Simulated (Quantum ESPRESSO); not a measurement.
## RbAlF$_{4}$: field gradients at the nuclei

```
CELL_PARAMETERS angstrom
      5.09112     0.00000     0.00000
      0.00000     5.09112     0.00000
      0.00000     0.00000     6.28804
ATOMIC_POSITIONS crystal
  Rb 0.50000 0.00000 0.50000
  Rb 0.00000 0.50000 0.50000
  Al 0.50000 0.50000 0.00000
  Al 0.00000 0.00000 0.00000
  F  0.50000 0.50000 0.28072
  F  0.50000 0.50000 0.71928
  F  0.00000 0.00000 0.71928
  F  0.00000 0.00000 0.28072
  F  0.20222 0.70222 0.00000
  F  0.79778 0.29778 0.00000
  F  0.29778 0.20222 0.00000
  F  0.70222 0.79778 0.00000
```
The cell comes from the Materials Project (a computed structure). It is RbAlF4 in P4/mbm; whether this form has been observed was not checked. Stability against distortions was not tested. Forces on the atoms reach 0.30 eV/Å at this level.

Computed: field gradients by a PBE PAW density (pw.x of a modified build of Quantum ESPRESSO, JTH datasets) with the all-electron reconstruction of Petrilli and co-workers, 22.5 Ha, k-mesh 5×5×4 through Γ.

```csv
site,site symmetry,Vzz (10²¹ V/m²),η_Q,∣C_Q∣ (MHz)
"Rb (atoms 1, 2)",mmm,0.34,0.53,2.25 (⁸⁵Rb)
"Al (atoms 3, 4)",4/m,-2.79,0.00,9.87 (²⁷Al)
"F1 (atoms 5, 6, 7, 8)",4,6.10,0.00,–
"F2 (atoms 9, 10, 11, 12)",m2m,11.44,0.09,–
```

Quadrupole moments taken as inputs (sizes, barn, from the tables of PySCF and pymatgen): ⁸⁵Rb 0.276, ²⁷Al 0.1466.

Principal values are ordered |Vxx| ≤ |Vyy| ≤ |Vzz|, η = (Vxx − Vyy)/Vzz, and C_Q = eQVzz/h is given by its size. Cores are frozen. Against all-electron runs on small test molecules, this scheme's |Vzz| missed by −7 % on Al, −6 to +4 % (−29 % in KF) on F. Rb had no test against all-electron runs. The structure is static (0 K, no zero-point motion).
